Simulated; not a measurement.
A starting guess for GaSb:

```
CELL_PARAMETERS angstrom
      0.00000     2.75355     2.75355
      2.75355     0.00000     2.75355
      2.75355     2.75355     0.00000
ATOMIC_POSITIONS crystal
  Sb 0.00000 0.00000 0.00000
  Ga 0.50000 0.50000 0.50000
```

Task: What pressure does DFT-r²SCAN with PAW potentials find here?

Result: 10.9 GPa.

Task: Cell and atoms are relaxed under the start's symmetry. What changes?

Result: The volume grows by 13.6 % and the energy changes by -86 meV/atom; space group Fm-3m. Structure at the end of this first relaxation, on a coarse k-mesh:
```
CELL_PARAMETERS angstrom
      0.00000     2.87273     2.87273
      2.87273     0.00000     2.87273
      2.87273     2.87273     0.00000
ATOMIC_POSITIONS crystal
  Sb 0.00000 0.00000 0.00000
  Ga 0.50000 0.50000 0.50000
```

The cell is a constructed one: a structure type filled with these elements; neither database checked (COD, Materials Project) lists it. It is not the phase usual at ambient conditions (space group No. 216). The r²SCAN relaxation kept the symmetry of its start; its stability against distortions is not shown here. Scalar-relativistic: spin–orbit coupling is off unless named, which matters more the heavier the elements.

Potentials: the later of the program's two PAW sets.
